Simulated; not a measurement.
Input deck for the program, then the block of the output on the nuclei.

The cell is a COD entry, relaxed with PBE at fixed cell and then changed (z compressed by 2 %, ions relaxed).

```yaml
crystal:
  lattice:
    - [5.732, 0.0, 0.0]
    - [0.0, 3.701, 0.0]
    - [0.0, 0.0, 5.96624]
  atoms:
    - { symbol: Ge, position: [0.8167721145, 0.75, 0.5878914363] }
    - { symbol: Ge, position: [0.1832278855, 0.25, 0.4121085637] }
    - { symbol: Ge, position: [0.6832278855, 0.25, 0.0878914363] }
    - { symbol: Ge, position: [0.3167721145, 0.75, 0.9121085637] }
    - { symbol: Pt, position: [0.998067132, 0.75, 0.1902280655] }
    - { symbol: Pt, position: [0.001932868, 0.25, 0.8097719345] }
    - { symbol: Pt, position: [0.501932868, 0.25, 0.6902280655] }
    - { symbol: Pt, position: [0.498067132, 0.75, 0.3097719345] }
kpoints:
  mp_grid: { grid: [8, 13, 8] }
scf:
  occupations: { method: fermi_dirac, width: 0.05 }
hamiltonian:
  xc: pbe
  pseudopotentials: { kind: paw }
output:
  forces: true
  stress: true
  populations: true
  efg: { quadrupole_moments_barn: { Ge: -0.196 }, contact_densities: true }
  write_density: true
  write_potential: true
  elf: true
  volumetric_format: npy
relax:
  f_tol: 0.02
  max_steps: 60
```

```sh
dft run input.yaml --threads 1 --pin off --max-ram 3072MiB --backend cpu --events-out ev --progress --plain --runs-dir out
```

The run relaxes the ions first, and the block belongs to the relaxed positions.

Of the output, the block on the nuclei alone is shown; the set-up, the SCF iterations, energies, forces and stress are cut. One atom of each set with nearly equal values is shown.

```
--- PAW observables at the nuclei: V_zz in 10²¹ V/m², potentials from the cell's mean, atoms counted from 1 ---
  atom   1  Ge V_zz =    +6.321457   η = 0.9860   by run symmetry: allowed   C_q = -29.9590 MHz
            electrostatic potential = -4333.118519 V   contact ρ = 210252.235130 e/Å³
  atom   5  Pt V_zz =    -4.392246   η = 0.8189   by run symmetry: allowed
            electrostatic potential = -16121.791716 V   contact ρ = 12084503.996472 e/Å³
```

The relaxation (3 steps) took 2.6 min of wall time (2.5 min of CPU time) and 1.6 GiB at its peak, on 1 thread of Intel Xeon 6975P-C (Granite Rapids) (x86_64; 16 cores open to the job, memory cap 3.0 GiB, no GPU), a shared host with a load of 0.5 a core.

With no gap above 0.1 eV, as in a metal, the gradients can converge slowly in k. Spin–orbit coupling is left out, which by the program's warning shifts gradients at and beside heavy atoms such as Pt by some per cent, and by up to a factor of two. At this changed cell the PBE pressure is 11 GPa.
